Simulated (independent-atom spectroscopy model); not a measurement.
**X-ray reflectivity of Nb / GaN**

Calculated: specular X-ray reflectivity by Parratt recursion with Névot-Croce roughness and Henke factors; no beam divergence or background; θ is the grazing angle of incidence, not 2θ. Photon energy 8047.8 eV; layers from the top.

```csv
layer,density (g/cm³),thickness (nm),roughness of its top (nm)
Nb,7.61,4.87,0.22
GaN,6.15,substrate,0.98
```

| θ (°) | log₁₀ R |
| --- | --- |
| 0.1 | -0.01 |
| 0.15 | -0.02 |
| 0.2 | -0.03 |
| 0.25 | -0.05 |
| 0.3 | -0.07 |
| 0.35 | -0.41 |
| 0.4 | -0.80 |
| 0.45 | -1.05 |
| 0.5 | -1.28 |
| 0.55 | -1.48 |
| 0.6 | -1.68 |
| 0.65 | -1.88 |
| 0.7 | -2.07 |
| 0.75 | -2.25 |
| 0.8 | -2.43 |
| 0.85 | -2.59 |
| 0.9 | -2.74 |
| 0.95 | -2.86 |
| 1 | -2.96 |
| 1.05 | -3.04 |
| 1.1 | -3.11 |
| 1.15 | -3.18 |
| 1.2 | -3.24 |
| 1.25 | -3.30 |
| 1.3 | -3.37 |
| 1.35 | -3.43 |
| 1.4 | -3.51 |
| 1.45 | -3.58 |
| 1.5 | -3.65 |
| 1.55 | -3.72 |
| 1.6 | -3.79 |
| 1.65 | -3.86 |
| 1.7 | -3.93 |
| 1.75 | -3.99 |
| 1.8 | -4.05 |
| 1.85 | -4.10 |
| 1.9 | -4.16 |
| 1.95 | -4.21 |
| 2 | -4.26 |
| 2.05 | -4.31 |

The reflectivity stays below one half from 0.35° on. Away from its ends the grid shows no minima deeper than 0.02 in log₁₀ R, and log₁₀ R is -4.3 at 2.05°.
